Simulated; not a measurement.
In PBE (plane waves, PAW), Co5Ge7 in the tetragonal phase (I4mm; Pearson symbol tI24) relaxes to a = 7.636 Å, c = 5.806 Å. Its formation energy from the elements is -19 kJ/mol-atom, with no fitted shifts.

Electronic character: metallic (no gap). The magnetic state found is non-magnetic (starting moments vanished).

The start of the workflow was typed in or built on a structure type; neither database checked (COD, Materials Project) lists it. Its standing as an ambient phase is unchecked. The cell was relaxed with PBE under the symmetry of its start; its stability against distortions is not shown here. The workflow began spin-polarised and lost its moments. The references are the lowest solids computed at this level, not always the standard phases. Scalar-relativistic: spin–orbit coupling is off unless named, which matters more the heavier the elements.

Potentials: the later of the program's two PAW sets.
